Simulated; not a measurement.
**Quadrupolar parameters in MgAu₄Se₄Cl₄O₁₂**

The cell is a computed structure from the Materials Project (it need not be an observed phase), taken as it stands.

```cif
data_structure
_symmetry_space_group_name_H-M 'P 1'
_symmetry_Int_Tables_number 1
_cell_length_a 4.9137
_cell_length_b 10.2425
_cell_length_c 11.2238
_cell_angle_alpha 101.471
_cell_angle_beta 93.625
_cell_angle_gamma 90.369
_cell_volume 552.38
loop_
_atom_site_label
_atom_site_type_symbol
_atom_site_fract_x
_atom_site_fract_y
_atom_site_fract_z
_atom_site_occupancy
Mg1 Mg 0.47027 0.73889 0.83935 1
Se2 Se 0.24824 0.14625 0.27892 1
Se3 Se 0.82706 0.24435 0.90197 1
Se4 Se 0.15406 0.70225 0.10221 1
Se5 Se 0.90114 0.85989 0.70467 1
Au6 Au 0.99418 0.41066 0.17588 1
Au7 Au 0.00764 0.97592 0.00615 1
Au8 Au 0.92482 0.56668 0.82355 1
Au9 Au 0.97634 0.02779 0.49962 1
Cl10 Cl 0.55529 0.54086 0.68347 1
Cl11 Cl 0.31550 0.51696 0.32171 1
Cl12 Cl 0.71667 0.83453 0.43060 1
Cl13 Cl 0.23662 0.22039 0.55906 1
O14 O 0.30604 0.04470 0.13859 1
O15 O 0.25867 0.65432 0.95140 1
O16 O 0.97303 0.24433 0.24738 1
O17 O 0.89716 0.81227 0.07711 1
O18 O 0.92018 0.57552 0.10329 1
O19 O 0.09590 0.13767 0.94081 1
O20 O 0.71119 0.31585 0.04601 1
O21 O 0.23243 0.84054 0.74381 1
O22 O 0.04182 0.02646 0.32405 1
O23 O 0.05324 0.35166 0.86852 1
O24 O 0.75424 0.89543 0.85382 1
O25 O 0.90049 0.02210 0.67566 1
```

Sites (sets of like atoms) are named by element and the number of their first atom in this list.

The numbers come from a DFT calculation (PBE, plane waves and PAW, scalar-relativistic, 420 eV cutoff, Γ-centred 6×3×3 k-points, Fermi–Dirac smearing 0.05 eV).

C_Q = eQV_zz/h, which is 24.18 MHz for Q = 1 b and V_zz = 10²¹ V/m²; η = (V_xx − V_yy)/V_zz. ν_Q = 3|C_Q|/[2I(2I − 1)].

²⁵Mg: I = 5/2, Q = 199.4 mb; 197Au: I = 3/2, Q = 547.0 mb; ³⁵Cl: I = 3/2, Q = -81.12 mb; ¹⁷O: I = 5/2, Q = -25.58 mb. Q values from Pyykkö, Mol. Phys. 116, 1328 (2018).

```csv
site,atoms (order as listed),first shell,C_Q (MHz),η,ν_Q (MHz)
Mg,1,"3 O at 1.98–2.09 Å, 1 Cl at 2.46 Å; also 1 O at 3.25 Å",7.53,0.81,1.13
Au6,6,"3 O at 2.03–2.04 Å, 1 Cl at 2.30 Å",173,0.36,86.6
Au7,7,4 O at 2.00–2.08 Å; also 1 O at 3.26 Å,76.1,0.41,38.0
Au8,8,"2 O at 2.17–2.43 Å, 1 Cl at 2.30 Å; also 1 O at 3.12 Å",313,0.32,157
Au9,9,"2 O at 2.01–2.05 Å, 2 Cl at 2.30–2.32 Å",156,0.67,78.2
Cl10,10,"1 Au at 2.30 Å, 1 Mg at 2.46 Å, angle 73°",-38.4,0.45,19.2
Cl11,11,1 Au at 2.30 Å,-56.7,0.02,28.4
Cl12,12,1 Au at 2.32 Å; also 1 Se at 3.11 Å,-56.3,0.11,28.1
Cl13,13,1 Au at 2.30 Å; also 1 Se at 3.09 Å,-57.1,0.11,28.5
O14,14,"1 Se at 1.75 Å, 1 Au at 2.04 Å, angle 124°",-9.25,0.86,1.39
O15,15,"1 Se at 1.78 Å, 1 Mg at 2.00 Å, 1 Au at 2.17 Å",-7.68,0.71,1.15
O16,16,"1 Se at 1.75 Å, 1 Au at 2.03 Å, angle 126°",-9.10,0.99,1.36
O17,17,"1 Se at 1.74 Å, 1 Au at 2.08 Å, angle 117°; also 1 Mg at 3.25 Å",8.59,0.98,1.29
O18,18,"1 Se at 1.73 Å, 1 Au at 2.04 Å, angle 125°; also 1 Au at 3.12 Å",-9.02,0.85,1.35
O19,19,"1 Se at 1.81 Å, 1 Au at 2.00 Å, angle 120°",10.3,0.90,1.55
O20,20,"1 Se at 1.77 Å, 1 Au at 2.04 Å, angle 117°",-8.69,0.93,1.30
O21,21,"1 Se at 1.68 Å, 1 Mg at 1.98 Å, angle 141°; also 1 Au at 3.26 Å",-8.48,0.20,1.27
O22,22,"1 Se at 1.76 Å, 1 Au at 2.01 Å, angle 123°",-9.07,0.95,1.36
O23,23,1 Se at 1.67 Å; also 1 Au at 2.43 Å,-8.72,0.47,1.31
O24,24,"1 Se at 1.84 Å, 1 Au at 2.08 Å, 1 Mg at 2.09 Å",-8.37,0.93,1.26
O25,25,"1 Se at 1.76 Å, 1 Au at 2.05 Å, angle 113°",9.79,0.76,1.47
```

At Cl11, Cl12 and Cl13 V_zz points along its bond to Au (within 3°) in each case. At Au8 V_zz stands upright on the plane through its three neighbours (within 9°). At Cl10 V_zz points along the shorter of its two bonds, to Au (within 4°).

Se has no stable isotope with a ground-state quadrupole moment in the table, so these sites are left out.

The largest force is 0.3 eV/Å, so the atoms aren't at the calculated equilibrium and relaxing them would move these values. Spin–orbit coupling is left out, which by the program's warning shifts gradients at and beside heavy atoms such as Au by some per cent, and by up to a factor of two. Where η is near 1 the sign of V_zz means little.

Hardware: 2 threads of Intel Xeon Processor @ 2.50GHz (Skylake/Cascade Lake) (x86_64; 62 cores open to the job, memory cap 5.0 GiB, no GPU), a shared host with a load of 0.8 a core. Wall time 7 min, CPU time 13 min, peak memory 2.2 GiB.
